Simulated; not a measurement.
ZnGeO$_{3}$ in space group R-3 (No. 148; Zn on 6c, Ge on 6c, O on 18f) under volume change, the unnamed program at the PBEsol level (PAW), shape and atoms relaxed at each volume.

```tsv
V (Å³/atom)	E − E(relaxed) (meV/atom)	P (GPa)	gap on the k-mesh (eV)
9.016	54.8	21.53	3.12
9.313	22.8	13.09	2.86
9.611	5.4	5.96	2.62
9.908	0.0	0.00	2.39
10.205	4.7	-4.88	2.17
10.502	17.5	-8.66	1.98
10.799	35.9	-10.86	1.85
```

### Question
What does a third-order Birch–Murnaghan fit to the pressures at all seven volumes give for V₀, B₀ and B′?

### Answer
V₀ = 9.91 Å³/atom, B₀ = 171 GPa, B′ = 6.3. These are values for this wide range: the pressure flattens at the largest volumes in a way the fit doesn't follow well, and the fitted B₀ lies below the stiffness that the pressures nearest V₀ show.

The workflow started from a Materials Project entry (that database holds measured and hypothetical structures alike); the Crystallography Open Database copy checked does not list it. Its standing as an ambient phase is unchecked. The cell was relaxed with PBEsol under the symmetry of its start; whether a distortion lowers the energy is not shown. Scalar-relativistic: spin–orbit coupling is off unless named, which matters more the heavier the elements.

Potentials: the later of the program's two PAW sets.
